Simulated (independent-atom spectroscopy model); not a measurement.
X-ray reflectivity of TiN / SiO₂ / SrTiO₃

Model calculation of the specular X-ray reflectivity by Parratt recursion with Névot-Croce roughness and Henke factors; no beam divergence or background; θ is the grazing angle of incidence, not 2θ. Photon energy 8047.8 eV; layers from the top.

```
 layer  density (g/cm³)  thickness (nm)  roughness of its top (nm)
   TiN             4.49            6.31                       0.32
  SiO₂             1.99            1.75                        0.5
SrTiO₃             5.12       substrate                       0.38
```

(θ (°), log₁₀ R): (0.100, -0.02), (0.150, -0.03), (0.200, -0.05), (0.250, -0.08), (0.300, -0.22), (0.350, -1.72), (0.400, -1.55), (0.450, -1.49), (0.500, -1.54), (0.550, -1.67), (0.600, -1.85), (0.650, -2.11), (0.700, -2.45), (0.750, -2.94), (0.800, -3.87), (0.850, -4.33), (0.900, -3.39), (0.950, -3.07), (1.000, -2.93), (1.050, -2.89), (1.100, -2.93), (1.150, -3.03), (1.200, -3.19), (1.250, -3.43), (1.300, -3.78), (1.350, -4.35), (1.400, -5.85), (1.450, -4.90), (1.500, -4.30), (1.550, -4.04), (1.600, -3.93), (1.650, -3.92), (1.700, -3.97), (1.750, -4.08), (1.800, -4.26), (1.850, -4.53), (1.900, -4.89), (1.950, -5.35), (2.000, -5.48), (2.050, -5.20)

The reflectivity stays below one half from 0.35° on. Away from its ends the grid shows 4 minima deeper than 0.02 in log₁₀ R, and log₁₀ R is -5.2 at 2.05°.
